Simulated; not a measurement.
Geometry optimisation: input, command and trajectory.

```yaml
crystal:
  lattice:
    - [-1.79096557, 1.79096557, 3.4425483]
    - [1.79096557, -1.79096557, 3.4425483]
    - [1.79096557, 1.79096557, -3.4425483]
  atoms:
    - { symbol: Zn, position: [0.0, 0.0, 0.0] }
    - { symbol: Ni, position: [0.75, 0.25, 0.5], spin: 0.38 }
    - { symbol: Ni, position: [0.25, 0.75, 0.5], spin: 0.38 }
    - { symbol: Ni, position: [0.5, 0.5, 0.0], spin: 0.49 }
basis:
  ecutwfc: 420
kpoints:
  mp_grid: { grid: [6, 6, 6] }
hamiltonian:
  xc: pbe
scf:
  occupations: { method: gaussian, width: 0.1 }
  lower_state_search: "off"
output:
  forces: true
  stress: true
  eigenvalues: true
  populations: true
magnetization:
  spin_polarized: true
relax:
  adjacent_minimum: "off"
  f_tol: 0.04
  max_steps: 70
  cell: { stress_tol: 0.4 }
```

```bash
dft run input.yaml --threads 1 --pin off --max-ram 2560MiB --backend cpu --events-out ev --progress --plain --runs-dir out
```

All numbers below come from DFT PBE, scalar-relativistic, plane waves, PAW.

Of 4 frames 4 are shown, positions in Å and forces in eV/Å; the SCF threshold varies from step to step. Steps run on the plane waves of an earlier cell, with a Pulay correction in the pressure. The basis is chosen afresh for the last frame, the zero of the energies, and at times for earlier ones too; energy and pressure step there, also at an unchanged geometry.

```xyz
4
Lattice="-1.7910 1.7910 3.4425 1.7910 -1.7910 3.4425 1.7910 1.7910 -3.4425" Properties=species:S:1:pos:R:3:forces:R:3 pbc="T T T" step=1 free_energy_over_end_meV_per_atom=7.98 pressure_GPa=6.64
Zn    0.0000    0.0000    0.0000    0.0000    0.0000    0.0000
Ni    0.0000    1.7910    1.7213    0.0000    0.0000    0.0000
Ni    1.7910    0.0000    1.7213    0.0000    0.0000    0.0000
Ni    0.0000    0.0000    3.4425    0.0000    0.0000    0.0000
4
Lattice="-1.8013 1.8013 3.4643 1.8013 -1.8013 3.4643 1.8013 1.8013 -3.4643" Properties=species:S:1:pos:R:3:forces:R:3 pbc="T T T" step=2 free_energy_over_end_meV_per_atom=2.06 pressure_GPa=3.18
Zn    0.0000    0.0000    0.0000    0.0000    0.0000    0.0000
Ni    0.0000    1.8013    1.7322    0.0000    0.0000    0.0000
Ni    1.8013    0.0000    1.7322    0.0000    0.0000    0.0000
Ni    0.0000    0.0000    3.4643    0.0000    0.0000    0.0000
4
Lattice="-1.8103 1.8103 3.4871 1.8103 -1.8103 3.4871 1.8103 1.8103 -3.4871" Properties=species:S:1:pos:R:3:forces:R:3 pbc="T T T" step=3 free_energy_over_end_meV_per_atom=0.21 pressure_GPa=0.19
Zn    0.0000    0.0000    0.0000    0.0000    0.0000    0.0000
Ni    0.0000    1.8103    1.7436    0.0000    0.0000    0.0000
Ni    1.8103    0.0000    1.7436    0.0000    0.0000    0.0000
Ni    0.0000    0.0000    3.4871    0.0000    0.0000    0.0000
4
Lattice="-1.8103 1.8103 3.4871 1.8103 -1.8103 3.4871 1.8103 1.8103 -3.4871" Properties=species:S:1:pos:R:3:forces:R:3 pbc="T T T" step=4 free_energy_over_end_meV_per_atom=0.00 pressure_GPa=0.18
Zn    0.0000    0.0000    0.0000    0.0000    0.0000    0.0000
Ni    0.0000    1.8103    1.7436    0.0000    0.0000    0.0000
Ni    1.8103    0.0000    1.7436    0.0000    0.0000    0.0000
Ni    0.0000    0.0000    3.4871    0.0000    0.0000    0.0000
```

The run took 17 s on 1 thread of Intel(R) Xeon(R) 6975P-C (Granite Rapids) (shared host), peak memory 0.46 GiB.

The k mesh is coarse.